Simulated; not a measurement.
## Data sheet: MoP (DFT)

MoP:
```
CELL_PARAMETERS angstrom
      3.20677     0.00000     0.00000
     -1.60338     2.77714     0.00000
      0.00000     0.00000     3.17361
ATOMIC_POSITIONS crystal
  Mo 0.00000 0.00000 0.00000
  P  0.33333 0.66667 0.50000
```

Space group P-6m2 (No. 187); conventional cell a = 3.2068 Å, b = 3.2068 Å, c = 3.1736 Å, α = 90.00°, β = 90.00°, γ = 120.00°.

Method: plane-wave PAW PBEsol. Structure relaxed to zero pressure with the same functional. Other levels are named where they apply.

### Cell and energy

```json
{
 "volume_per_atom": "14.13 Å³",
 "density": "7.46 g/cm³",
 "Formation energy from the elements (no fitted shifts)": "-0.76 eV/atom"
}
```

### Electronic structure

```json
{
 "electronic_character": "metallic (no gap)",
 "Density of states at the Fermi level": "0.38 states/eV per atom (mean over ±0.08 eV)",
 "Gap with spin–orbit coupling": "none (metallic)"
}
```

### Mechanics

```json
{
 "Bulk modulus (Birch–Murnaghan fit)": "233 GPa",
 "Pressure derivative B′": "4.3",
 "Elastic constants (relaxed ions, GPa)": "C11 = 364, C12 = 133, C13 = 168, C33 = 515, C44 = 184",
 "mechanical_stability": "stable (all eigenvalues of C positive)",
 "hill_bulk_and_shear_moduli": "238 and 145 GPa",
 "Young's modulus": "361 GPa",
 "Poisson's ratio": "0.25",
 "debye_temperature_from_the_elastic_constants": "602 K"
}
```

### Phonons

```json
{
 "highest_zone_centre_frequency": "50.8 meV",
 "zone_centre_stability": "no imaginary mode at Γ"
}
```

The cell was relaxed with PBEsol under the symmetry of its start. The run is not spin-polarised. As this level gives no gap, shear constants depend on the k-mesh and smearing (Fermi–Dirac, 0.1 eV here). As this level gives no gap, phonon frequencies hold no LO–TO term and depend on the k-mesh and smearing (Fermi–Dirac, 0.1 eV here). The references are the lowest solids computed at this level, not always the standard phases. Scalar-relativistic: spin–orbit coupling is off unless named, which matters more the heavier the elements.

Potentials: the earlier of the program's two PAW sets. The files were generated under PBE; for other functionals the program regenerates the frozen cores, and for LDA and PBEsol the local potential too.
